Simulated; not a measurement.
Sn:
```yaml
crystal:
  lattice:
    - [6.80428, 0.00000, 0.00000]
    - [0.00000, 6.80428, 0.00000]
    - [0.00000, 0.00000, 28.00000]
  atoms:
    - { symbol: Sn, position: [0.78987, 0.50000, 0.51077] }
    - { symbol: Sn, position: [0.21013, 0.50000, 0.51077] }
    - { symbol: Sn, position: [0.50000, 0.78987, 0.48923] }
    - { symbol: Sn, position: [0.50000, 0.21013, 0.48923] }
```
The layer is periodic in x and y and isolated along z.

Relaxed with PBE.

**Question.** All from PBE (plane waves, PAW), unless another level is named. Give the electronic character.

**Answer.** metallic.

**Question.** Next, the work function?

**Answer.** 4.36 eV.

**Question.** Next, the gap with spin–orbit coupling?

**Answer.** none.

Space group P-4m2. The layer was typed in or built on a layer type; whether it exists free-standing was not checked. Symmetry was held in the PBE relaxation; whether a distortion lowers the energy is not shown. Scalar-relativistic: spin–orbit coupling is off unless named, which matters more the heavier the elements.

Potentials: the later of the program's two PAW sets.
